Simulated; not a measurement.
**Is this CdS2 stable against decomposition?**

The calculation used DFT PBE, scalar-relativistic, plane waves, PAW. All cells share a 420 eV cutoff and Γ-centred k meshes spaced at most about 0.3 Å⁻¹ (about 0.25 or finer for metals, 2π included). No spin polarisation.

Formation energies are uncorrected and refer to the elements' standard structures at the same level.

Temperature and zero-point effects are left out. The reference form of S is held partly by dispersion forces, which this level lacks.

The competitors are the elements and 3 reference phases of this chemical system (from databases or known types: Cd2S, CdS, CdS2), relaxed at the same level; other known phases may be missing.

The candidate was reached from: a relaxed cell, shaken at random and relaxed again.

```
Cd S
1.0
     2.08856    1.20583    4.69009
    -2.08856    1.20583    4.69009
     0.00000   -2.41166    4.69009
Cd S
1 2
Direct
  0.00000 0.00000 0.00000
  0.42533 0.42533 0.42533
  0.57467 0.57467 0.57467
```

**Question.** Is it stable, and against what?

**Answer.** Not stable. Its formation energy is -0.271 eV/atom. The lowest competing mixture at this composition is this:

| phase | space group | source | share of atoms | ΔE_f (eV/atom) |
| --- | --- | --- | --- | --- |
| S | - | element | 0.3333 | -0.0011 |
| CdS | P6_3mc (No. 186) | COD | 0.6667 | -0.660 |

The lowest database cell of S (-0.0011) lies slightly below the reference, hence the non-zero entry.

The mixture lies at -0.440 eV/atom, and the candidate lies 169 meV/atom above it (170 meV/atom from unrounded values). The candidate matches no cell in the subsets of the Crystallography Open Database and the Materials Project at hand. It is metastable at best. Checks: no imaginary mode at Γ (other wave vectors untested). It holds S–S pairs (shortest 2.10 Å).
